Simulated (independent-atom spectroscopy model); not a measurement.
# Simulated characterisation of NbInO₄

Density 6.288 g/cm³ (from a cell in the Crystallography Open Database); formula mass 272 g/mol; mass fractions Nb 34.2 %, In 42.3 %, O 23.6 %.

**Electron mean free paths.** Computed with TPP-2M (inelastic) and free-atom Dirac partial waves (elastic, transport); the effective attenuation length for overlayers is L = λ(1 − 0.738 ω) with albedo ω = λ/(λ + λ_tr). The TPP-2M gap parameter is set to 0, which shortens the paths if the solid is an insulator. Both formulas are extrapolated above 2 keV.

TPP-2M valence count per formula unit: 32; free-electron plasmon energy 24.8 eV.

```
energy (eV)  inelastic λ (nm)  elastic (nm)  transport (nm)  albedo  attenuation length (nm)
        200             0.630         0.398            1.12   0.360                    0.462
        300             0.789         0.495            1.57   0.335                    0.594
        959              1.76         0.954            5.43   0.244                     1.44
       1000              1.81         0.977            5.71   0.241                     1.49
       1270              2.17          1.13            7.77   0.219                     1.82
       2000              3.10          1.49            14.2   0.179                     2.69
       3000              4.29          1.93            25.2   0.146                     3.83
       8000              9.68          3.75             110   0.081                     9.10
```

**X-ray optical constants.** Computed refractive index n = 1 − δ + iβ (Henke tables, independent atoms, no near-edge structure). The attenuation length counts photoabsorption alone, and no critical angle is given where β exceeds 0.3 δ.

| hν (eV) | δ | β | attenuation length (μm) | critical angle (°) |
| --- | --- | --- | --- | --- |
| 91.84 | 6.721e-02 | 3.927e-02 | 0.0274 | – |
| 264 | 6.129e-03 | 3.098e-03 | 0.121 | – |
| 929.7 | 1.156e-03 | 4.815e-04 | 0.220 | – |
| 1486.7 | 4.840e-04 | 9.795e-05 | 0.678 | 1.78 |
| 9251.7 | 1.369e-05 | 6.685e-07 | 16.0 | 0.300 |
| 11400 | 8.976e-06 | 3.058e-07 | 28.3 | 0.243 |
| 11900 | 8.228e-06 | 2.602e-07 | 31.9 | 0.232 |
| 17479.3 | 3.749e-06 | 6.123e-08 | 92.2 | 0.157 |
| 18200 | 3.439e-06 | 5.258e-08 | 103 | 0.150 |
| 22162.9 | 2.346e-06 | 7.363e-08 | 60.5 | 0.124 |

The total electron density is 1.70 per Å³.

**Photon attenuation.** Mixture-rule values, computed from tabulated elemental coefficients (Elam et al. 2002): photoabsorption, coherent and incoherent scattering.

| hν (keV) | μ/ρ (cm²/g) | half-value layer (mm) | photo (%) | coherent (%) | incoherent (%) |
| --- | --- | --- | --- | --- | --- |
| 8.048 | 151.5 | 0.00728 | 98.4 | 1.6 | 0.0 |
| 10 | 84.72 | 0.0130 | 97.6 | 2.3 | 0.1 |
| 50 | 6.676 | 0.165 | 94.8 | 3.3 | 1.9 |
| 59.54 | 4.174 | 0.264 | 93.0 | 4.0 | 3.1 |
| 99.6 | 1.082 | 1.02 | 82.3 | 6.3 | 11.4 |
| 150 | 0.4179 | 2.64 | 64.8 | 7.9 | 27.3 |
| 181 | 0.2893 | 3.81 | 54.2 | 8.0 | 37.7 |
| 300 | 0.1398 | 7.88 | 26.5 | 6.4 | 67.1 |
| 431 | 0.1006 | 11.0 | 13.8 | 4.4 | 81.8 |
| 661.7 | 0.07561 | 14.6 | 6.3 | 2.5 | 91.1 |

**Photoelectron survey.** Simulated without chemical shifts from Dirac-Slater cross sections, dipole angular factors and TPP-2M paths; analyser transmission is flat. The TPP-2M gap parameter is set to 0, which shortens the paths if the solid is an insulator. At this photon energy non-dipole terms are ignored and TPP-2M is extrapolated. Listed are full shells bound by more than 14 eV, with kinetic energy above 150 eV and area above 1 % of the strongest (a doublet is listed only if both partners pass the cuts on binding and kinetic energy, and then whole if its stronger partner passes 1 %); Auger lines and the 2s levels of N, O and F are left out, and shallow levels are bands in real solids.

Conditions: photon energy 5414.7 eV, 54.7° between source and analyser.

```csv
binding energy (eV),assignment,relative intensity
16.9,In 4d5/2,1.6
17.7,In 4d3/2,1.2
30.8,Nb 4p3/2,2.3
32.6,Nb 4p1/2,1.3
56.4,Nb 4s,2.2
73.5,In 4p,9.6
122.9,In 4s,4.4
202.3,Nb 3d5/2,3.6
205.0,Nb 3d3/2,2.5
360.6,Nb 3p3/2,16.1
376.1,Nb 3p1/2,8.9
443.9,In 3d5/2,12.4
451.4,In 3d3/2,8.9
466.6,Nb 3s,12.4
532.0,O 1s,17.0
665.3,In 3p3/2,32.5
703.2,In 3p1/2,17.9
827.2,In 3s,19.1
2371.0,Nb 2p3/2,77.2
2465.0,Nb 2p1/2,41.6
2698.0,Nb 2s,41.0
3730.0,In 2p3/2,100.0
3938.0,In 2p1/2,50.4
4238.0,In 2s,29.8
```
